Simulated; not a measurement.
## PaTl₃ in the BiF3-type structure

The computed numbers are results of PBE+U (U_eff = 3 eV on Pa 5f), scalar-relativistic (collinear spin) in a plane-wave PAW code at 420 eV, 6×6×3 k-mesh, Gaussian smearing of 0.05 eV; PAW files: the program's generated set soft_2.

```yaml
crystal:
  lattice:
    - [0.00000, 3.88844, 3.88844]
    - [7.77689, 3.88844, 3.88844]
    - [7.77689, 7.77689, 0.00000]
  atoms:
    - { symbol: Pa, position: [0.00000, 0.00000, 0.00000] }
    - { symbol: Tl, position: [0.50000, 0.50000, 0.00000] }
    - { symbol: Tl, position: [0.25000, 0.25000, 0.00000] }
    - { symbol: Tl, position: [0.75000, 0.75000, 0.00000] }
    - { symbol: Pa, position: [0.00000, 0.00000, 0.50000] }
    - { symbol: Tl, position: [0.50000, 0.50000, 0.50000] }
    - { symbol: Tl, position: [0.25000, 0.25000, 0.50000] }
    - { symbol: Tl, position: [0.75000, 0.75000, 0.50000] }
```

The cell came from substitution into a structure type; no database entry of this phase was matched, which doesn't show that none exists.

Magnetic state: antiferromagnetic, site spin moments Pa 1.14, -1.14 μB.

The geometry was relaxed with PBE+U and stays fixed; the gap of the first row includes a band path, the others are on their meshes. A negative pressure means that the level wants a smaller cell.

```
                        level  k-mesh  gap (eV)  P (GPa)  largest spin moment (μB)  f electrons (Löwdin)
PBE+U (U_eff = 3 eV on Pa 5f)   6×6×3     metal      0.0                      1.14                  1.40
```

One more run on this cell gave a gap of zero (metallic), a pressure of -0.7 GPa, a largest spin moment of 1.32 μB. Which level was it?
A. PBE+U (U_eff = 5 eV on Pa 5f) (6×6×3)
B. PBE+U (U_eff = 1 eV on Pa 5f) (6×6×3)
C. PBE+U (U_eff = 2 eV on Pa 5f) (6×6×3)

B.

One more run on this cell gave a gap of zero (metallic), a pressure of 0.7 GPa, a largest spin moment of 1.11 μB. Which level was it?
A. PBE+U (U_eff = 2 eV on Pa 5f) (6×6×3)
B. PBE+U (U_eff = 5 eV on Pa 5f) (6×6×3)
C. PBE+U (U_eff = 1 eV on Pa 5f) (6×6×3)

B.

The levels offered and not asked for:
```json
{"level": "PBE+U (U_eff = 2 eV on Pa 5f)", "k-mesh": "6×6×3", "gap (eV)": "metal", "P (GPa)": "-0.3", "largest spin moment (μB)": "1.21", "f electrons (Löwdin)": "1.56"}
```

**Reading the ladder.**

To first order a pressure P at this geometry moves the equilibrium volume by ΔV/V ≈ P/B0, with B0 = 48 GPa from PBE+U's equation of state: PBE+U (U_eff = 2 eV on Pa 5f) −0.31/48.3 = −0.6 %, about 29.2 Å³/atom; PBE+U (U_eff = 1 eV on Pa 5f) −0.70/48.3 = −1.4 %, about 29.0 Å³/atom; PBE+U (U_eff = 5 eV on Pa 5f) 0.72/48.3 = +1.5 %, about 29.8 Å³/atom (from 29.40). These are estimates, not relaxations.

From U = 1 to 5 eV on Pa the pressure goes from -0.7 to 0.7 GPa, the crystal stays metallic, and the largest spin moment goes from 1.32 to 1.11 μB. A larger U localises the open shell and takes it out of the bonding, so the cell wants to grow.

No row holds spin–orbit coupling, which matters for elements this heavy.

Outside insulating oxides and halides a U of this size tends to overlocalise the f electrons and swell the cell by several per cent or more; the magnetism that it makes in a metal isn't a prediction either.

With a Hubbard U or exact exchange the result depends on the state in which the open shell ends, and a lower one can't be excluded.

Pressures are a third of the stress tensor's trace.

Time and hardware: 11 of the runs behind this (inputs of 8 atoms) took 43 s to 3.4 min of wall time each (median 51 s), on 2 threads (processor not recorded). For example: PBE+U single point (3 runs), 43 to 51 s each; PBE+U fixed-volume relaxation (7 runs), 45 to 58 s each. The times give a sense of scale, and aren't a controlled comparison. The program was a development build.
